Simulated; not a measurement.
The relaxed structure here is a generated cell of MoSe2: the first start was made by placing the elements on the sites of a structure type, and the end was not matched to a known phase here, so it may be hypothetical. Known forms of MoSe2 include space group No. 194.

The end point of a relaxation of MoSe2. Space group Pnnm (No. 58), AFLOW prototype AB2_oP6_58_a_g (as in Fe2C). Computed with PBEsol (plane waves to 420 eV, PAW, scalar-relativistic).

```xyz
6
Lattice="5.5146 0.0000 0.0000 0.0000 6.2825 0.0000 0.0000 0.0000 3.2338" Properties=species:S:1:pos:R:3 pbc="T T T"
Mo     2.7573     3.1413     1.6169
Mo     0.0000     0.0000     0.0000
Se     3.8080     5.3922     1.6169
Se     1.0507     4.0317     0.0000
Se     4.4639     2.2509     0.0000
Se     1.7066     0.8904     1.6169
```

For MoSe2, the volume per atom is 18.67 Å³, the band gap comes out as zero (metallic) and the density of states at the Fermi level is about 0.32 states/eV/atom (0.05 eV Fermi–Dirac broadening, 9×8×14 k-mesh). The shortest distances is Mo–Se 2.48 Å; Se–Se 2.75 Å; Mo–Mo 3.23 Å and the k-mesh is 9×8×14.

Band energies at high-symmetry points (eV from the Fermi level; labels of this space group; no spin-orbit coupling), from −5 eV up to 5.0 eV:

```
point                                                                                                         energies
-----  ---------------------------------------------------------------------------------------------------------------
Γ              -4.59 -3.83 -3.81 -2.72 -2.65 -1.99 -1.30 -1.24 -0.45 0.03 0.21 0.23 0.40 0.40 0.76 2.93 4.39 4.42 4.86
X      -4.13 -4.13 -3.98 -3.98 -2.88 -2.88 -1.57 -1.57 -1.26 -1.26 -0.87 -0.87 1.56 1.56 1.68 1.68 3.13 3.13 3.77 3.77
S        -4.52 -4.52 -2.99 -2.99 -2.94 -2.94 -2.36 -2.36 -1.70 -1.70 0.16 0.16 0.18 0.18 1.87 1.87 3.70 3.70 3.97 3.97
Y      -4.94 -4.94 -4.02 -4.02 -2.62 -2.62 -1.53 -1.53 -1.27 -1.27 -0.80 -0.80 1.27 1.27 1.49 1.49 2.94 2.94 3.72 3.72
Z                  -4.33 -4.33 -4.02 -4.02 -3.94 -3.94 -1.80 -1.80 -0.24 -0.24 1.78 1.78 1.90 1.90 2.37 2.37 3.64 3.64
U                            -4.94 -4.94 -4.26 -4.26 -3.26 -3.26 -1.07 -1.07 -0.29 -0.29 0.37 0.37 2.05 2.05 3.02 3.02
R                  -4.21 -4.21 -4.13 -4.13 -2.63 -2.63 -1.64 -1.64 -0.44 -0.44 0.97 0.97 2.02 2.02 3.12 3.12 4.28 4.28
T                  -4.09 -4.09 -3.91 -3.91 -2.35 -2.35 -2.30 -2.30 -1.32 -1.32 1.12 1.12 2.13 2.13 3.44 3.44 4.25 4.25
```

The calculation was not spin-polarised, so magnetic order was not tested.

The run could not lose the symmetry of its start: the end is stationary, and may be a saddle point rather than a minimum.
